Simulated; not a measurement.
How far is this BaS2 from the hull?

Theory: DFT PBE, scalar-relativistic, plane waves, PAW. All cells share a 420 eV cutoff and Γ-centred k meshes spaced about 0.3 Å⁻¹ or finer (0.25 for metals, 2π included). No spin polarisation.

The zero of energy is the elements' standard structures at the same level; no fitted shifts are applied.

Temperature and zero-point effects are left out. The reference form of S is held partly by dispersion forces, which this level lacks.

The competitors are the elements and 3 reference phases of this chemical system (from databases or known types: BaS, BaS2, BaS3), relaxed at the same level; other known phases may be missing.

The candidate was reached from: LaC2 type (Immm).

```cif
data_structure
_symmetry_space_group_name_H-M 'P 1'
_symmetry_Int_Tables_number 1
_cell_length_a 4.9499
_cell_length_b 4.9499
_cell_length_c 4.9499
_cell_angle_alpha 113.874
_cell_angle_beta 110.331
_cell_angle_gamma 104.349
_cell_volume 92.71
loop_
_atom_site_label
_atom_site_type_symbol
_atom_site_fract_x
_atom_site_fract_y
_atom_site_fract_z
_atom_site_occupancy
Ba1 Ba 0.00000 0.00000 0.00000 1
S1 S 0.50000 0.69663 0.19663 1
S2 S 0.50000 0.30337 0.80337 1
```

Task: Is it stable, and against what?

Result: Not the lowest form: another structure of the same formula lies lower. Its formation energy is -1.426 eV/atom. The lowest competing phase at this composition is this:

```csv
phase,space group,source,share of atoms,ΔE_f (eV/atom)
BaS2,C2/c (No. 15),COD,1.0000,-1.459
```

The candidate lies 33 meV/atom above this phase. The candidate matches no cell in the subsets of the Crystallography Open Database and the Materials Project at hand. Such a margin is small enough for a metastable phase. Phonons aren't part of this comparison. It holds S–S pairs (shortest 2.12 Å).
